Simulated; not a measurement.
An input:

Input:
```yaml
crystal:
  lattice:
    - [-1.9600570207, 1.9600570207, 1.9600570207]
    - [1.9600570207, -1.9600570207, 1.9600570207]
    - [1.9600570207, 1.9600570207, -1.9600570207]
  atoms:
    - { symbol: Tl, position: [0.0, 0.0, 0.0] }
kpoints:
  mp_grid: { grid: [15, 15, 15] }
  band_path:
    path:
      - [[0.0, 0.0, 0.0], [0.5, -0.5, 0.5], [0.0, 0.0, 0.5], [0.0, 0.0, 0.0], [0.25, 0.25, 0.25], [0.5, -0.5, 0.5]]  # Γ-H-N-Γ-P-H
      - [[0.25, 0.25, 0.25], [0.0, 0.0, 0.5]]  # P-N
    npoints: 18
hamiltonian:
  xc: r2scan
  pseudopotentials: { kind: paw }
scf:
  n_extra_bands: 8
  convergence: { dr2_threshold: 0.0000000001 }
  occupations: { method: gaussian, width: 0.1 }
checkpoint: { write: metal.run }
output:
  forces: true
  stress: true
  eigenvalues: true
  cutoff_correction: 700 eV
  dos:
    e_range: [-15.0, 12.0]
    de: 0.05
    nscf_kmesh: { grid: [22, 22, 22] }
    projected: { site_lists: { cell: [Tl] } }
```

Question: How many symmetry operations and irreducible k-points will the run report?

Answer: 48 operations, 120 of 3375 k-points.

Question: With a cutoff of 500 eV, how many plane waves at Γ?

Answer: 767.

It took around 26 core-seconds (rough) on shared server cores.

Space group Im-3m (bcc (W type)). This is a known high-temperature phase of the composition, computed here at zero pressure and temperature. Symmetry was held in the r²SCAN relaxation; whether a distortion lowers the energy is not shown. Spin–orbit coupling is left out wherever it is not named.

Potentials: the later of the program's two PAW sets.

The program is a plane-wave DFT code.
